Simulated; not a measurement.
Rb2S (anti-fluorite)

```
Rb2S
1.0
    0.00000     3.83683     3.83683
    3.83683     0.00000     3.83683
    3.83683     3.83683     0.00000
Rb S
2 1
Direct
  0.75000   0.75000   0.75000
  0.25000   0.25000   0.25000
  0.00000   0.00000   0.00000
```

E(V) scan at fixed shape, V₀ the volume above. Symmetry pins the atoms to their sites.

Level of theory: PBEsol (plane waves to 420 eV, PAW, scalar-relativistic). k mesh 8×8×8 (Γ-centred), Fermi-Dirac smearing 0.05 eV. Compression counts positive. Rb2S was relaxed with its symmetry unable to fall.

At one point of the scan the stress tensor (GPa) is:

```
   3.47     0.00     0.00
   0.00     3.47     0.00
   0.00     0.00     3.47
```

Task: Which point is it?
(A) V/V₀ = 0.893
(B) V/V₀ = 0.867
(C) V/V₀ = 0.840
(D) V/V₀ = 0.920

Result: B, V/V₀ = 0.867

(A scan under strain: stresses follow from slopes of the energy per volume, elastic moduli from its curvatures.)
